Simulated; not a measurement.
ScP$_{4}$Si$_{2}$:
```
CELL_PARAMETERS angstrom
      3.58575     0.00000     0.00000
     -1.79288     3.10535     0.00000
      0.00000     0.00000    45.00000
ATOMIC_POSITIONS crystal
  P  0.33333 0.66667 0.39356
  Si 0.66667 0.33333 0.41553
  P  0.66667 0.33333 0.46494
  Sc 0.00000 0.00000 0.50000
  P  0.33333 0.66667 0.53506
  Si 0.33333 0.66667 0.58447
  P  0.66667 0.33333 0.60644
```
Free-standing layer in the xy plane with vacuum along z and no interaction between images.

Relaxed with PBE.

Task: All from the unnamed program at the PBE level (PAW), unless another level is named. Give the highest zone-centre frequency.

Result: 533 cm⁻¹.

Task: Next, the dynamical stability at Γ?

Result: no clearly imaginary mode.

Space group P-3m1 (MA2Z4 (octahedral core, outer Z over the far inner Z)-type). The layer was typed in or built on a layer type; whether it exists free-standing was not checked. The cell was relaxed with PBE under the symmetry of its start. The workflow began spin-polarised and lost its moments. The result is thus for a non-magnetic layer. The cell computed holds only one Sc atom, so no antiferromagnetic order was within reach. As this level gives no gap, phonon frequencies hold no LO–TO term and depend on the k-mesh and smearing (Fermi–Dirac, 0.1 eV here).

Potentials: the later of the program's two PAW sets.
